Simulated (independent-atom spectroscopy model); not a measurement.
Computed as the mass-weighted sum of elemental attenuation coefficients from the Elam tables. Densities come from database cells, mostly DFT-relaxed, and some compounds are hypothetical. Photon energy 200 keV.

Q: Which material comes closest to a target of 0.13 for μ/ρ (cm²/g)?
A. Li₄Ti₃Cr₃Fe₂O₁₆ (3.963 g/cm³)
B. ScMn₂SbO₆ (4.903 g/cm³)
C. Pr₃AlC (5.655 g/cm³)
D. La₂Bi (7.808 g/cm³)
E. Pr₃Al₁₁ (4.183 g/cm³)

A: A. The values are Li₄Ti₃Cr₃Fe₂O₁₆ 0.1313; ScMn₂SbO₆ 0.1992; Pr₃Al₁₁ 0.3259; Pr₃AlC 0.4395; La₂Bi 0.6856.
